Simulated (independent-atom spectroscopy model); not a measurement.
**X-ray reflectivity of ZrO₂ / Nb₂O₅ / BaTiO₃ / Cr / SrTiO₃**

Calculated: specular X-ray reflectivity by Parratt recursion with Névot-Croce roughness and Henke factors; no beam divergence or background; θ is the grazing angle of incidence, not 2θ. Photon energy 8047.8 eV; layers from the top.

| layer | density (g/cm³) | thickness (nm) | roughness of its top (nm) |
| --- | --- | --- | --- |
| ZrO₂ | 4.97 | 29.5 | 0.47 |
| Nb₂O₅ | 4.17 | 2.29 | 0.76 |
| BaTiO₃ | 5.4 | 1.81 | 0.38 |
| Cr | 6.44 | 21.3 | 0.24 |
| SrTiO₃ | 5.12 | substrate | 0.73 |

| θ (°) | log₁₀ R |
| --- | --- |
| 0.07 | -0.01 |
| 0.09 | -0.01 |
| 0.11 | -0.01 |
| 0.13 | -0.02 |
| 0.15 | -0.02 |
| 0.17 | -0.02 |
| 0.19 | -0.03 |
| 0.21 | -0.03 |
| 0.23 | -0.04 |
| 0.25 | -0.05 |
| 0.27 | -0.07 |
| 0.29 | -0.10 |
| 0.31 | -0.25 |
| 0.33 | -0.68 |
| 0.35 | -0.59 |
| 0.37 | -2.04 |
| 0.39 | -1.03 |
| 0.41 | -1.15 |
| 0.43 | -1.37 |
| 0.45 | -2.17 |
| 0.47 | -1.85 |
| 0.49 | -1.48 |
| 0.51 | -1.65 |
| 0.53 | -2.03 |
| 0.55 | -2.29 |
| 0.57 | -2.64 |
| 0.59 | -2.24 |
| 0.61 | -1.94 |
| 0.63 | -2.04 |
| 0.65 | -2.54 |
| 0.67 | -2.98 |
| 0.69 | -2.73 |
| 0.71 | -2.67 |
| 0.73 | -2.54 |
| 0.75 | -2.44 |
| 0.77 | -2.62 |
| 0.79 | -3.25 |
| 0.81 | -3.30 |
| 0.83 | -2.87 |
| 0.85 | -2.85 |

The reflectivity stays below one half from 0.33° on. Away from its ends the grid shows 6 minima deeper than 0.02 in log₁₀ R, and log₁₀ R is -2.9 at 0.85°.
